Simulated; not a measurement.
**One compound in many structure types**

Relaxing one composition in several structure types shows which are competitive, which pressure would favour, and how volume and gap change with structure.

The reference row is InAs, zinc blende. The reference is the lowest phase computed, which need not be the stable form in nature.

**Data**

Where the numbers come from: energy: PBE, total energy at 0 K with the change to a 700 eV cutoff added (comparable within one formula alone); volume per atom: PBE, relaxed cell; gap: PBE; bulk modulus: PBE, equation-of-state fit.

The figures follow from the printed values by these rules: ΔE = E − E_ref; ΔV = V − V_ref; temperature scale ΔE/k_B = 11.605 K/meV × ΔE.

```csv
crystal,E (eV/atom),V (Å³/atom),gap (eV),B₀ (GPa),ΔE (meV/atom),ΔV (Å³/atom),ΔE/k_B (K)
"InAs, NiAs type",−5226.994,24.11,0.00,59.1,242.0,−5.49,2800
"InAs, WC type, P-6m2",−5226.927,24.74,0.00,47.0,309.0,−4.86,3600
"InAs, rock salt",−5227.033,23.77,0.00,60.6,203.0,−5.83,2400
"InAs, CsCl type",−5226.810,22.82,0.00,56.7,426.0,−6.78,4900
"InAs, zinc blende, reference",−5227.236,29.60,0.00,48.4,0.0,0.00,0
"InAs, PtS type, P4₂/mmc",−5226.783,30.72,0.00,–,453.0,1.12,5300
```

Model phases, started by placing the elements on a structure type or from a typed cell, with no claim that they are known: InAs, NiAs type; InAs, WC type, P-6m2; InAs, rock salt; InAs, CsCl type; InAs, PtS type, P4₂/mmc. Runs started from generated or typed cells of the structure named: InAs, zinc blende. No gap (0.00) means none at this level, which can close a small real gap. Spin–orbit coupling is left out unless named.

**Worked example**

Worked for InAs, WC type, P-6m2:

1. ΔE = 1000 × (−5226.927 − (−5227.236)) = 309.0 meV/atom
2. ΔV = 24.74 − 29.60 = −4.86 Å³/atom
3. ΔE/k_B: 11.605 × 309.0 = 3600 K

**Result**

Ranking by ΔE, lowest first: InAs, zinc blende (0.0 ± 5.0), InAs, rock salt (203.0 ± 5.0), InAs, NiAs type (242.0 ± 5.0), InAs, WC type, P-6m2 (309.0 ± 5.0), InAs, CsCl type (426.0 ± 5.0), InAs, PtS type, P4₂/mmc (453.0 ± 5.0). The ± follows from allowances picked for this note (energy 0.004 eV/atom, 3 meV/atom on the figure itself), carried to first order and added in quadrature, each row's own inputs moving alone; ≈ joins neighbours closer than their two ± added in quadrature.

Denser than the reference, so favoured by pressure; with fixed volumes the enthalpies cross at P ≈ 0.1602 ΔE/|ΔV|: InAs, rock salt 0.1602 × 203.0/5.83 = 5.6 GPa, InAs, NiAs type 0.1602 × 242.0/5.49 = 7.1 GPa, InAs, CsCl type 0.1602 × 426.0/6.78 = 10 GPa, InAs, WC type, P-6m2 0.1602 × 309.0/4.86 = 10 GPa. Each is against the reference alone, so another phase may come first, and differences in compressibility move them.

**Caveats**

Vibrational free energy is left out, and phases that were not computed could lie lower. Rows are a sample of the computed phases of this formula. Limits of the draw: a spread of over 30 meV/atom, none over 0.9 eV/atom above the reference, within 8 meV/atom of the lowest or within 3 meV/atom of a neighbour. As a rule kept out of such tables: 4f compounds, open-shell compounds run without a Hubbard term, cells found unstable in the tests at hand, cells close to a higher symmetry, and runs set to a pressure or over 12 % in volume from the crystal's fullest run. A dash marks a value that is not given here.
